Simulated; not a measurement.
Here is the system:

ZrIr3:
```cif
data_Ir3Zr
_chemical_formula_sum 'Zr1 Ir3'
_space_group_name_H-M_alt 'Pm-3m'
_space_group_IT_number 221
_space_group_name_Hall '-P 4 2 3'
_cell_length_a 3.97692
_cell_length_b 3.97692
_cell_length_c 3.97692
_cell_angle_alpha 90.000
_cell_angle_beta 90.000
_cell_angle_gamma 90.000
loop_
_atom_site_label
_atom_site_type_symbol
_atom_site_symmetry_multiplicity
_atom_site_Wyckoff_symbol
_atom_site_fract_x
_atom_site_fract_y
_atom_site_fract_z
_atom_site_occupancy
Zr1 Zr 1 a 0.00000 0.00000 0.00000 1
Ir1 Ir 3 c 0.00000 0.50000 0.50000 1
```

This is the PBE-relaxed structure.

Question: All from plane-wave PAW PBE, unless another level is named. Predict the density of states at the Fermi level.

Answer: 0.73 states/eV per atom (mean over ±0.08 eV).

Question: Give the formation energy from the elements (no fitted shifts).

Answer: -0.74 eV/atom.

Question: What about the gap with spin–orbit coupling?

Answer: none (metallic).

The first step of the workflow began from a Materials Project structure, measured or hypothetical; the Crystallography Open Database files this formula in space group No. 221, but the cells were not matched. Its standing as an ambient phase is unchecked. The cell was relaxed with PBE under the symmetry of its start; of distortions, only those at the zone centre were tested. The run is not spin-polarised. The references are the lowest solids computed at this level, not always the standard phases. Scalar-relativistic: spin–orbit coupling is off unless named, which matters more the heavier the elements.

Potentials: the later of the program's two PAW sets.
